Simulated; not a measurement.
Input:

CsPbBr₃:
```cif
data_Br3CsPb
_chemical_formula_sum 'Cs1 Pb1 Br3'
_space_group_name_H-M_alt 'Pm-3m'
_space_group_IT_number 221
_space_group_name_Hall '-P 4 2 3'
_cell_length_a 5.93406
_cell_length_b 5.93406
_cell_length_c 5.93406
_cell_angle_alpha 90.000
_cell_angle_beta 90.000
_cell_angle_gamma 90.000
loop_
_atom_site_label
_atom_site_type_symbol
_atom_site_symmetry_multiplicity
_atom_site_Wyckoff_symbol
_atom_site_fract_x
_atom_site_fract_y
_atom_site_fract_z
_atom_site_occupancy
Cs1 Cs 1 a 0.00000 0.00000 0.00000 1
Pb1 Pb 1 b 0.50000 0.50000 0.50000 1
Br1 Br 3 c 0.00000 0.50000 0.50000 1
```

This is the r²SCAN-relaxed structure.

**Question.** All from r²SCAN in a plane-wave PAW code, unless another level is named. Give the Bader charges.

**Answer.** Cs +0.90, Pb +1.19, Br -0.70 e.

This is a known high-temperature phase of the composition, computed here at zero pressure and temperature. The cell was relaxed with r²SCAN under the symmetry of its start; of distortions, only those at the zone centre were tested. Scalar-relativistic: spin–orbit coupling is off unless named, which matters more the heavier the elements.

Potentials: the later of the program's two PAW sets.
